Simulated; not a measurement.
Relaxed-ion elastic tensor of EuO (rock salt, Fm-3m) in GPa (Voigt order), plane-wave PAW PBE; density 8.60 g/cm³, 16.21 Å³ per atom.

```csv
,1,2,3,4,5,6
1,198,44.8,44.8,0.0,0.0,0.0
2,44.8,198,44.8,0.0,0.0,0.0
3,44.8,44.8,198,0.0,0.0,0.0
4,0.0,0.0,0.0,56.5,0.0,0.0
5,0.0,0.0,0.0,0.0,56.5,0.0
6,0.0,0.0,0.0,0.0,0.0,56.5
```

Task: Is the crystal mechanically stable?

Result: Yes: the smallest eigenvalue of C is 56.5 GPa.

Task: Work out the Voigt, Reuss and Hill averages.

Result: K_V = 95.7, K_R = 95.7, K_H = 95.7; G_V = 64.5, G_R = 63.1, G_H = 63.8 GPa.

Task: Give Young's modulus, Poisson's ratio, Pugh's ratio and the universal anisotropy index.

Result: E = 9KG/(3K + G) = 157 GPa; ν = 0.23; K/G = 1.50 (brittle by the Pugh limit of 1.75); A_U = 5G_V/G_R + K_V/K_R − 6 = 0.11.

Task: Estimate the sound speeds and the Debye temperature.

Result: v_l = √((K + 4G/3)/ρ) = 4580 m/s, v_t = √(G/ρ) = 2720 m/s, mean 3020 m/s; Θ = (h/k)(3n/4πV)^(1/3) v_m = 355 K.

The PBE relaxation kept the symmetry of its start. Spin order of the final state: ferromagnetic, chosen from 3 collinear starts compared on coarse meshes (ties went to the first, and starts can fall back to one state), not a proven ground state. Textbook magnetic order: ferromagnetic. Caveat: open 4f shells can settle in a state that is not the lowest. No Hubbard U is applied. As this level gives no gap, shear constants depend on the k-mesh and smearing (Fermi–Dirac, 0.1 eV here). Spin–orbit coupling is left out wherever it is not named.

Potentials: the later of the program's two PAW sets.
